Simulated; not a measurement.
Given:

GaP:
```
GaP
1.0
    3.16224     0.00000     0.00000
    0.00000     3.16224     0.00000
    0.00000     0.00000     3.16224
Ga P
1 1
Direct
  0.00000   0.00000   0.00000
  0.50000   0.50000   0.50000
```

This is the PBEsol-relaxed structure.

All from PBEsol (plane waves, PAW), unless another level is named. Give the electronic character.

metallic (no gap).

What about the formation energy from the elements (no fitted shifts)?

0.26 eV/atom.

Give the density of states at the Fermi level.

0.49 states/eV per atom (mean over ±0.08 eV).

Next, the gap with spin–orbit coupling?

none (metallic).

Space group Pm-3m (CsCl type). The cell is a constructed one: a structure type filled with these elements; neither database checked (COD, Materials Project) lists it. It is not the phase usual at ambient conditions (space group No. 216). Symmetry was held in the PBEsol relaxation. At this level the phase is mechanically unstable. The references are the lowest solids computed at this level, not always the standard phases. Spin–orbit coupling is left out wherever it is not named.

Potentials: the earlier of the program's two PAW sets. The files were generated under PBE; for other functionals the program regenerates the frozen cores, and for LDA and PBEsol the local potential too.
